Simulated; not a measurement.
MoIr₃ (Cu3Au type), relaxed and computed with several functionals (plane waves, PAW).

```tsv
functional	a (Å)	ΔH_f (eV/atom)	B₀ by P(V) fit (GPa)
r²SCAN	3.864	-0.29	360
PBEsol	3.847	-0.28	367
PBE	3.886	-0.27	333
```

Constructed cells (a structure type filled with these elements, in neither database checked): MoIr3, Cu3Au type. All cells were relaxed under the symmetry of their starts (and spin orders); stability against distortions was not tested throughout. Named crystals with no word on spin ran without spin polarisation. Spin–orbit coupling is left out wherever it is not named.

Potentials: the earlier of the program's two PAW sets. The files were generated under PBE; for other functionals the program regenerates the frozen cores, and for LDA and PBEsol the local potential too.

The program is a plane-wave DFT code.

Formation energies count from the lowest solids of the elements computed at the same level, not from gases.
